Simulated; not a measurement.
Relaxed VN (rock salt):

```
CELL_PARAMETERS angstrom
      0.00000     2.05840     2.05840
      2.05840     0.00000     2.05840
      2.05840     2.05840     0.00000
ATOMIC_POSITIONS crystal
  N  0.00000 0.00000 0.00000
  V  0.50000 0.50000 0.50000
```

These are PBE (plane waves to 420 eV, PAW, scalar-relativistic) values and carry that method's errors. k mesh 16×16×16 (Γ-centred), Fermi-Dirac smearing 0.05 eV. With partly filled bands, energies and forces of such displacements shift with the k mesh and the smearing. VN is run without spin polarisation. VN was relaxed with its symmetry unable to fall.

One atom of the cell was then moved (with its periodic images), all else fixed, and the forces (eV/Å) came out as:

```tsv
atom	Fx	Fy	Fz
N1	0.462	0.000	0.000
V2	-0.462	0.000	0.000
```

With two atoms only their relative shift counts; take V2 as fixed.

Task: Which atom was moved, and by which vector (Å)?

Result: N1, by (-0.08, 0.00, 0.00), 0.08 Å in all.

(A displaced cell: forces are minus the slopes of the energy, force constants its curvatures, and phonons follow from these.)
